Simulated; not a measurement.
GeSe in space group Pnma (No. 62; Ge on 4c, Se on 4c), r²SCAN in a plane-wave PAW code. The conduction-band minimum lies on the Γ–Z line, 71 % of the way from Γ, with 2 equivalent valleys. Second derivatives d²E/dk² of the lowest band at one valley (eV·Å²), along Cartesian directions:

```csv
direction,d²E/dk²
[100],18.07
[010],50.34
[001],63.52
[110],34.20
[101],40.75
[011],56.92
```

### Question
Find the principal effective masses, the density-of-states mass and the conductivity mass.

### Answer
Off-diagonal terms follow from H_xy = H[110] − (H_xx + H_yy)/2, and m*/mₑ = 7.620 eV·Å² over each eigenvalue: 0.12, 0.15, 0.42. One valley's DOS mass (m₁m₂m₃)^(1/3) = 0.20, conductivity mass 3/(Σ 1/mᵢ) = 0.17 mₑ.

### Question
What effective density of states Nc follows at 300 K for parabolic valleys?

### Answer
Nc = 2.509e19 × 2 × (0.20)^(3/2) ≈ 4.5e18 cm⁻³.

Symmetry was held in the r²SCAN relaxation. The volume moved by 50 % from the start of the relaxation. Spin–orbit coupling is left out wherever it is not named.

Potentials: the later of the program's two PAW sets.

Edges and masses are those of Kohn–Sham bands, whose gap is no quasiparticle gap.
